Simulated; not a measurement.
C:
```
C
1.0
    3.42222     1.97582     3.35003
   -3.42222     1.97582     3.35003
    0.00000    -3.95164     3.35003
C
12
Direct
  0.00000   0.79317   0.20683
  0.00000   0.58858   0.41142
  0.20683   0.79317   0.00000
  0.41142   0.58858   0.00000
  0.20683   0.00000   0.79317
  0.41142   0.00000   0.58858
  0.00000   0.20683   0.79317
  0.00000   0.41142   0.58858
  0.79317   0.20683   0.00000
  0.58858   0.41142   0.00000
  0.79317   0.00000   0.20683
  0.58858   0.00000   0.41142
```

Relaxed with r²SCAN+D4. Special points in fractions of this cell's reciprocal vectors: Γ (0.000, 0.000, 0.000); T (0.500, 0.500, 0.500); H2 (0.601, 0.399, 0.500); H0 (0.500, -0.399, 0.399); L (0.500, 0.000, 0.000); S0 (0.449, -0.449, 0.000); S2 (0.551, 0.000, 0.449); F (0.500, 0.000, 0.500).

Problem. List the band energies nearest the Fermi level at these points for DFT-r²SCAN+D4 with PAW potentials.

Solution. In eV from the Fermi level; about four levels below and three above (degenerate sets whole), none deeper than 8.9 eV; points with the same levels are listed once.

| k | below | above |
|---|---|---|
| Γ | -2.72 -2.44 -2.44 -1.85 | 3.32 3.92 3.92 |
| T | -2.86 -2.33 -2.33 -1.44 | 1.97 3.81 3.81 |
| H2 | -2.81 -2.40 -2.25 -1.05 | 1.28 3.49 3.89 |
| L | -2.58 -2.21 -1.64 -0.33 | 0.77 2.38 4.76 |
| S0 | -2.56 -2.20 -1.95 -0.51 | 0.52 2.59 4.52 |
| F | -2.49 -2.44 -2.03 -0.01 | 0.00 2.68 4.62 |

Space group R-3m. The cell is a model built by geometry: flat γ-graphyne sheets (carbon hexagons joined by C≡C links) in ABC stacking, not rhombohedral graphite, which has the same space group. It is not the phase usual at ambient conditions (space group No. 194, 227). The r²SCAN+D4 relaxation kept the symmetry of its start; whether a distortion lowers the energy is not shown. The Fermi level of a semimetal is unsure by some 0.05 eV on such meshes.

Potentials: the earlier of the program's two PAW sets. The files were generated under PBE; for other functionals the program regenerates the frozen cores, and for LDA and PBEsol the local potential too.
